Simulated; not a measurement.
Input:

Input:
```yaml
crystal:
  lattice:
    - [4.9683804847, 0.0, 0.0]
    - [0.0, 4.9683804847, 0.0]
    - [0.0, 0.0, 9.733041776]
  atoms:
    - { symbol: Cs, position: [0.5, 0.0, 0.7055332891] }
    - { symbol: Cs, position: [0.0, 0.5, 0.2944667109] }
    - { symbol: Ag, position: [0.0, 0.5, 0.8990123763] }
    - { symbol: Ag, position: [0.5, 0.0, 0.1009876237] }
    - { symbol: Cl, position: [0.0, 0.5, 0.6448110448] }
    - { symbol: Cl, position: [0.5, 0.0, 0.3551889552] }
    - { symbol: Cl, position: [0.5, 0.5, 0.0] }
    - { symbol: Cl, position: [0.0, 0.0, 0.0] }
kpoints:
  mp_grid: { grid: [6, 6, 3] }
basis: { xc_grid: 2 }
hamiltonian:
  xc: pbesol
  pseudopotentials: { kind: paw }
scf:
  occupations: { method: gaussian, width: 0.01 }
relax:
  f_tol: 0.002
  max_steps: 60
  cell: { stress_tol: 0.008 }
output: { eigenvalues: true }
```

Output (shortened):

```
Pseudopotential: Cs, paw, valence charge 9
Pseudopotential: Ag, paw, valence charge 19
Pseudopotential: Cl, paw, valence charge 7
Functional definition: PBEsol
Crystal: 8 atoms, lattice volume = 240.258 Å³
Basis set: ecut = 420 eV, 4701 PW (Γ), exchange–correlation on 72×72×144 points (8 copies of the dense FFT grid, shifted against one another)
Bands: 51, of which v1, the nominal top of the filled ones, is band 42 counted from 1 (41 counted from 0)
Symmetry: 16 space group operations
Space group: P4/nmm (ITA 129), of the structure as read, at distance tolerance 6.2e-5 Å
k-points: 20 of 108
SCF iter   1: F=—  HF=-30469.057336 eV  |F-HF|=—  |Δ(HF+E_count)|=         —  Δρ=5.13e-3  dr2=7.60e-2  ethr=1.77e-3  ⟨swp⟩=8.6  Hψ=4387  notcnv=0
preconditioner: auto → Resta (q_TF=auto, 2.290 Å⁻¹)
SCF iter   2: F=—  HF=-30469.036822 eV  |F-HF|=—  |Δ(HF+E_count)|=   2.05e-2  Δρ=1.68e-3  dr2=8.95e-3  ethr=9.05e-5  ⟨swp⟩=2.6  Hψ=1875  notcnv=0  defer=62
SCF iter   3: F=—  HF=-30469.034885 eV  |F-HF|=—  |Δ(HF+E_count)|=   1.94e-3  Δρ=6.04e-4  dr2=9.50e-4  ethr=1.06e-5  ⟨swp⟩=2.5  Hψ=1743  notcnv=0  defer=62
SCF iter   4: F=—  HF=-30469.034896 eV  |F-HF|=—  |Δ(HF+E_count)|=   1.14e-5  Δρ=2.42e-4  dr2=1.43e-4  ethr=1.13e-6  ⟨swp⟩=2.0  Hψ=1528  notcnv=0  defer=62
SCF iter   5: F=—  HF=-30469.034962 eV  |F-HF|=—  |Δ(HF+E_count)|=   6.52e-5  Δρ=4.15e-5  dr2=6.22e-6  ethr=1.70e-7  ⟨swp⟩=2.5  Hψ=1774  notcnv=0  defer=62
SCF iter   6: F=—  HF=-30469.035095 eV  |F-HF|=—  |Δ(HF+E_count)|=   1.34e-4  Δρ=1.07e-5  dr2=4.01e-7  ethr=7.41e-9  ⟨swp⟩=2.0  Hψ=1610  notcnv=0  defer=62
SCF iter   7: F=-30469.035096 eV  HF=-30469.035096 eV  |F-HF|=2.44e-8  |Δ(HF+E_count)|=   2.78e-7  Δρ=2.62e-6  dr2=2.55e-8  ethr=1.19e-10  ⟨swp⟩=11.7  Hψ=4654  notcnv=0
SCF 1 converged in 7 iterations: F = -30469.035096 eV  dr2 = 2.55e-8
relax step   1: F+E_penalty+E_count = -30469.03509570 eV  Δ(F+E_penalty+E_count) = +0.000e0 eV  max|allowed force component| = 9.131e-4 eV/Å  Δτ_max = 0.0000 Å  P = +0.002 GPa  Ω = 240.258 Å³  (7 SCF iters, dr2 threshold 1.00e-7 eV, accepted)
Crystal: 8 atoms, lattice volume = 240.258 Å³
iter 1 solved again at ethr=6.30e-7 eV; its pass at ethr=3.10e-3 eV (dr2=5.29e-4 eV) is discarded
SCF iter   1: F=—  HF=-30469.034972 eV  |F-HF|=—  |Δ(HF+E_count)|=         —  Δρ=3.17e-6  dr2=3.63e-8  ethr=6.30e-7  ⟨swp⟩=3.9  Hψ=7069  notcnv=0
preconditioner: auto → Resta (q_TF=auto, 2.290 Å⁻¹)
SCF iter   2: F=—  HF=-30469.035096 eV  |F-HF|=—  |Δ(HF+E_count)|=   1.24e-4  Δρ=1.83e-6  dr2=1.18e-8  ethr=4.32e-11  ⟨swp⟩=3.0  Hψ=2478  notcnv=0
SCF iter   3: F=—  HF=-30469.035096 eV  |F-HF|=—  |Δ(HF+E_count)|=   9.56e-9  Δρ=1.01e-6  dr2=4.49e-9  ethr=1.41e-11  ⟨swp⟩=2.0  Hψ=1427  notcnv=0
SCF iter   4: F=—  HF=-30469.035096 eV  |F-HF|=—  |Δ(HF+E_count)|=   8.71e-9  Δρ=3.85e-7  dr2=4.82e-10  ethr=5.34e-12  ⟨swp⟩=2.0  Hψ=1611  notcnv=0
SCF iter   5: F=—  HF=-30469.035096 eV  |F-HF|=—  |Δ(HF+E_count)|=  4.11e-10  Δρ=2.26e-7  dr2=1.11e-10  ethr=1.00e-12  ⟨swp⟩=2.0  Hψ=1543  notcnv=0
SCF iter   6: F=—  HF=-30469.035096 eV  |F-HF|=—  |Δ(HF+E_count)|=  1.46e-11  Δρ=5.35e-8  dr2=6.60e-12  ethr=1.00e-12  ⟨swp⟩=1.0  Hψ=1020  notcnv=0
SCF iter   7: F=-30469.035096 eV  HF=-30469.035096 eV  |F-HF|=1.46e-11  |Δ(HF+E_count)|=  3.64e-12  Δρ=2.60e-8  dr2=1.71e-12  ethr=1.00e-12  ⟨swp⟩=6.4  Hψ=4129  notcnv=0
SCF 2 converged in 7 iterations: F = -30469.035096 eV  dr2 = 1.71e-12
relax step   2: F+E_penalty+E_count = -30469.03509571 eV  Δ(F+E_penalty+E_count) = -1.074e-8 eV  max|allowed force component| = 8.934e-4 eV/Å  Δτ_max = 0.0000 Å  P = +0.002 GPa  Ω = 240.258 Å³  stress off target by 1.95e-3 GPa  SCF on the basis re-selected at …
basis re-selected at this cell: Δ(F+E_penalty+E_count) = -1.074e-8 eV, ΔP = +0.000 GPa vs the last step
the relaxation is at rest under the 16 symmetry operations that the run kept from its start: a minimum is not shown …
SCF converged after 7 iterations
Free energy (F): -30469.035096 eV
Harris-Foulkes:  -30469.035096 eV  (|F-HF|=1.46e-11)
Internal energy: -30469.035096 eV  (E = F + TS)
E sigma→0 (E₀):  -30469.035096 eV
Fermi energy:    6.020867 eV
--- Per-component energies (eV) ---
  E_band       = -970.146377
  E_kinetic    = 1986.112593
  E_local      = -11399.431642  (includes V_loc(G=0)·N_el)
  E_nonlocal   = 349.972591
  E_hartree    = 5080.570232
  E_xc         = -1134.864140
  E_vxc        = -1204.135332  (∫ρ·V_xc dr)
  E_paw        = -20209.110658  (= ΣΔE_a)
  E_vpaw       = -863.805886  (= ΣTr[D̂ρ^β])
  E_aug_tail   = 0.000967  (compensation charges beyond the density's cutoff)
  E_ewald      = -5143.532566
  E_core_change = 1.247527  (= ΣΔE_core)
  E_smearing   =  0.000000  (= −TS)
  E_closure    =  0.000000  (closes the sum)
  Σ components = -30469.035096   (vs F -30469.035096, Δ=0.00e0)
  [band-id]    e_kinetic+e_local+e_nonlocal+2·e_hartree+e_vxc+e_vpaw+e_augmentation_tail = -970.146244   (vs E_band -970.146377, Δ=1.32e-4)
--- Forces (eV/Å), atoms counted from 1 ---
  atom   1  Cs     0.00000000     0.00000000    -0.00070581
  atom   2  Cs     0.00000000     0.00000000     0.00070581
  atom   3  Ag     0.00000000     0.00000000     0.00005792
  atom   4  Ag     0.00000000     0.00000000    -0.00005792
  atom   5  Cl     0.00000000     0.00000000    -0.00089340
  atom   6  Cl     0.00000000     0.00000000     0.00089340
  atom   7  Cl     0.00000000     0.00000000     0.00000000
  atom   8  Cl     0.00000000     0.00000000     0.00000000
  max |Σ_I F_I| component: 2.76e-17 eV/Å
--- Stress (GPa, compression-positive) ---
        0.001761       0.000000       0.000000
        0.000000       0.001761       0.000000
        0.000000       0.000000       0.001949
  P = ⅓ Tr σ = 0.0018 GPa (0.018 kbar)
--- Band table (eV; the first three rows and the last of 20) ---
  k-point 0: bands = ["-84.7435", "-84.7434", "-48.3260", "-48.3256", "-48.2833", "-48.2833", "-48.2826", "-48.2826", "-15.4242", "-15.4106", "-9.9047", "-9.3073", "-8.9224", "-8.8904", "-2.3453", "-2.3273", "-2.2640", "-2.2640", "-2.2043", "-2.2043", …
  k-point 1: bands = ["-84.7435", "-84.7434", "-48.3260", "-48.3256", "-48.2833", "-48.2833", "-48.2826", "-48.2826", "-15.4229", "-15.4119", "-9.9057", "-9.3073", "-8.9255", "-8.8863", "-2.4252", "-2.2578", "-2.2578", "-2.2276", "-2.2111", "-2.2111", …
  k-point 2: bands = ["-84.7435", "-84.7434", "-48.3260", "-48.3256", "-48.2833", "-48.2832", "-48.2826", "-48.2826", "-15.4203", "-15.4084", "-9.8600", "-9.3405", "-8.9261", "-8.8990", "-2.3457", "-2.3298", "-2.2686", "-2.2439", "-2.2176", "-2.1916", …
  k-point 19: bands = ["-84.7435", "-84.7435", "-48.3258", "-48.3258", "-48.2835", "-48.2835", "-48.2825", "-48.2825", "-15.3960", "-15.3960", "-9.5359", "-9.5359", "-8.9066", "-8.9066", "-2.5001", "-2.5001", "-2.3902", "-2.3902", "-2.3357", "-2.3357", …
--- Relaxed structure (1 steps of the walk, 1 accepted, 1 SCFs on fresh bases) ---
  F+E_penalty+E_count = -30469.03509571 eV   max|allowed force component| = 8.934e-4 eV/Å   (the final SCF, on the basis selected at the relaxed cell)
  cell:  # Å, volume = 240.2582 Å³
    - [4.9683804847, 0.0, 0.0]
    - [0.0, 4.9683804847, 0.0]
    - [0.0, 0.0, 9.733041776]
  atoms:
    - { symbol: Cs, position: [0.49999999999999994, 0.0, 0.7055332891] }
    - { symbol: Cs, position: [0.0, 0.49999999999999994, 0.2944667109] }
    - { symbol: Ag, position: [0.0, 0.49999999999999994, 0.8990123762999999] }
    - { symbol: Ag, position: [0.49999999999999994, 0.0, 0.1009876237] }
    - { symbol: Cl, position: [0.0, 0.49999999999999994, 0.6448110448] }
    - { symbol: Cl, position: [0.49999999999999994, 0.0, 0.3551889552] }
    - { symbol: Cl, position: [0.49999999999999994, 0.49999999999999994, 0.0] }
    - { symbol: Cl, position: [0.0, 0.0, 0.0] }
```

Cost: very roughly 26 core-seconds on shared cores.

The workflow started from a Materials Project entry (that database holds measured and hypothetical structures alike); the Crystallography Open Database copy checked does not list it. COD files the formula under space group No. 63, so this cell is another polymorph or a model. Whether it is the stable phase at ambient conditions was not checked. Symmetry was held in the PBEsol relaxation; whether a distortion lowers the energy is not shown. The run is not spin-polarised. Scalar-relativistic: spin–orbit coupling is off unless named, which matters more the heavier the elements.

Potentials: the later of the program's two PAW sets.

The program is a plane-wave DFT code.
